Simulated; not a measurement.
## Intermetallics at Al joints and contacts

At a bond pad, solder joint or contact a metal film reacts with Al. The energy released drives the reaction, and the change of volume leaves voids or stress.

The yardstick is AuAl2. A metal film 100 nm thick converts fully to the phase named, taking solid Al as needed.

Methods, by column: volume per atom: r²SCAN, relaxed cell; metal volume, Al volume: r²SCAN, the element in its room-temperature structure; ΔH_f: r²SCAN, 0 K, against the elements in the same set-up, no fitted corrections.

Model: product = film × (1 + y) × V/V(metal); Al consumed = film × y × V(Al)/V(metal); volume change = (1 + y)V/(V(metal) + yV(Al)) − 1; energy per metal atom = ΔH_f × (1 + y).

```csv
crystal,Al atoms per metal atom,V (Å³/atom),V of the metal (Å³/atom),V of Al (Å³/atom),ΔH_f (eV/atom),product thickness (nm),Al consumed (nm),volume change (%),energy per metal atom (eV)
Ti3Al (P6₃/mmc),0.333,16.56,17.31,15.90,−0.297,128,30.6,−2.3,−0.40
TiAl3 (Cu3Au type),3.000,15.47,17.31,15.90,−0.411,357,276,−4.8,−1.64
"TiAl2 (Cmmm, oS12)",2.000,15.71,17.31,15.90,−0.469,272,184,−4.0,−1.41
"AuAl2 (Fm-3m), reference",2.000,18.09,17.53,15.90,−0.485,310,181,10.0,−1.46
```

Runs started from generated or typed cells of the structure named: Ti3Al. Whether these are the forms stable at ambient conditions was not checked: TiAl2 (Cmmm, oS12). No claim is made that these are known or stable phases: TiAl3 (Cu3Au type). Over 15 meV/atom above the lowest phase of their formula at hand: TiAl3 (Cu3Au type) (22 meV/atom, r²SCAN). Spin–orbit coupling is left out unless named. No other phase of the formula is at hand at the same level beside TiAl2 (Cmmm, oS12). ΔH_f counts from the lowest computed solid of each element: Al (Fm-3m), Au (Fm-3m), Ti (P6/mmm). For Ti this is the ω phase, which r²SCAN puts slightly below the usual hcp metal; counted from an hcp film, the Ti rows would release slightly more energy.

Arithmetic for TiAl2 (Cmmm, oS12):

- product thickness: 100 × (1 + 2.000) × 15.71/17.31 = 272 nm
- Al consumed: 100 × 2.000 × 15.90/17.31 = 184 nm
- volume change: 100 × ((1 + 2.000) × 15.71/(17.31 + 2.000 × 15.90) − 1) = −4.0 %
- energy per metal atom: −0.469 × (1 + 2.000) = −1.41 eV

Ranking by volume change, least shrinkage first: AuAl2 (10.0 ± 1.2), Ti3Al (−2.3 ± 1.3) ≈ TiAl2 (Cmmm, oS12) (−4.0 ± 1.1) ≈ TiAl3 (Cu3Au type) (−4.8 ± 1.0). The ± follows from allowances picked for this note (volume per atom 1 %, metal volume 1 %, 0.3 % on the figure itself), carried to first order and added in quadrature; ≈ joins neighbours closer than their two ± added in quadrature. At the edge of that rule, so that a last digit could turn the call: TiAl2 (Cmmm, oS12) and Ti3Al.

With Al in excess the reaction goes on to the richest stable phase, which need not be among the rows; which phase grows first, and how fast, is kinetic. Phases over 50 meV/atom above the lowest one at hand were not drawn (by r²SCAN where it compared them, else by the largest value; a layered or molecular lowest phase counts only with a dispersion term); other phases could lie lower still. Values belong to the structures named, which need not be the stable ones; other polymorphs differ. The rows are a sample and no shortlist: familiar crystals first, some related and some not, whatever their agreement with measurement; tables with many equal figures were not kept. Limits of the draw: ΔH_f under −0.02 eV/atom; for ΔH_f, runs without a dispersion term and no Mn. As a rule kept out of such tables: 4f compounds, open-shell compounds run without a Hubbard term, cells found unstable in the tests at hand, cells close to a higher symmetry, and runs set to a pressure or over 12 % in volume from the crystal's fullest run.
